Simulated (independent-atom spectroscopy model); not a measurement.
Ion backscattering of K₂LiRhF₆

Material: K₂LiRhF₆, density 3.901 g/cm³ (from a DFT-relaxed cell). Calculated for a thin film: kinematic factor at the mean atomic weight, Rutherford cross section in the laboratory frame with L'Ecuyer screening, area = atoms × cross section. Energy loss, isotope splitting and nuclear resonances are left out, resolution is ideal, and atoms about as light as the ion give no peak.

Conditions: 1 MeV ⁴He ions, scattering angle 170°.

| energy (keV) | assignment | relative intensity | kinematic factor | cross section (b/sr) |
| --- | --- | --- | --- | --- |
| 73 | Li | 0.20 | 0.0733 | 0.0213 |
| 428 | F | 22.3 | 0.4278 | 0.389 |
| 665 | K | 35.4 | 0.6651 | 1.85 |
| 857 | Rh | 100.0 | 0.8569 | 10.5 |

Task: How do the shares of the listed intensity compare with the atomic fractions?

Result: Rh: 63.3 % of the intensity, 10.0 % of the atoms; K: 22.4 % of the intensity, 20.0 % of the atoms; F: 14.1 % of the intensity, 60.0 % of the atoms; Li: 0.1 % of the intensity, 10.0 % of the atoms. The Rutherford cross section grows roughly as Z².
